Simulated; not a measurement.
A starting guess for ZrIr₃:

```
CELL_PARAMETERS angstrom
      3.94000     0.00000     0.00000
      0.00000     3.94000     0.00000
      0.00000     0.00000     3.94000
ATOMIC_POSITIONS crystal
  Ir 0.00000 0.50000 0.50000
  Ir 0.50000 0.00000 0.50000
  Ir 0.50000 0.50000 0.00000
  Zr 0.00000 0.00000 0.00000
```

Task: What pressure does plane-wave PAW PBEsol find here?

Result: -1.6 GPa.

Task: Cell and atoms are relaxed under the start's symmetry. What changes?

Result: The volume shrinks by 0.5 % and the energy changes by 0 meV/atom; space group Pm-3m. Structure at the end of this first relaxation, on a coarse k-mesh:
```
CELL_PARAMETERS angstrom
      3.93317     0.00000     0.00000
      0.00000     3.93317     0.00000
      0.00000     0.00000     3.93317
ATOMIC_POSITIONS crystal
  Ir 0.00000 0.50000 0.50000
  Ir 0.50000 0.00000 0.50000
  Ir 0.50000 0.50000 0.00000
  Zr 0.00000 0.00000 0.00000
```

The workflow started from an entry of the Crystallography Open Database (COD). Whether it is the stable phase at ambient conditions was not checked. The cell was relaxed with PBEsol under the symmetry of its start; whether a distortion lowers the energy is not shown. No spin polarisation was allowed. Spin–orbit coupling is left out wherever it is not named.

Potentials: the later of the program's two PAW sets.
